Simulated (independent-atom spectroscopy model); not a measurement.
Angle-resolved photoemission from 1.5 nm MgF₂ on Al₂O₃

Model calculation of the angle-resolved photoelectron peak ratio of a uniform film on a substrate, with effective attenuation lengths from TPP-2M inelastic mean free paths (nominal band gaps) corrected for elastic scattering by the single-scattering albedo, Dirac-Hartree-Slater cross sections, magic-angle geometry in the dipole approximation. Angles are from the surface normal. Film MgF₂ (2.98 g/cm³) on Al₂O₃ (3.95 g/cm³), photon energy 5414.7 eV, peaks Mg 1s (film) and Al 1s (substrate).

Attenuation lengths: 8.91 nm for the film peak in the film, 8.42 nm for the substrate peak in the film and 6.94 nm in the substrate.

The ratio is R = R∞·[1 − exp(−d/(L_f cos θ))]/exp(−d/(L_s cos θ)), with L_f and L_s the first two lengths and R∞ = 0.5842 the ratio of the bulk signals, which holds the third.

```
emission angle (°)  film/substrate ratio
                 0                 0.108
                10                 0.110
                20                 0.116
                30                 0.127
                40                 0.145
                45                 0.159
                50                 0.178
                55                 0.203
```
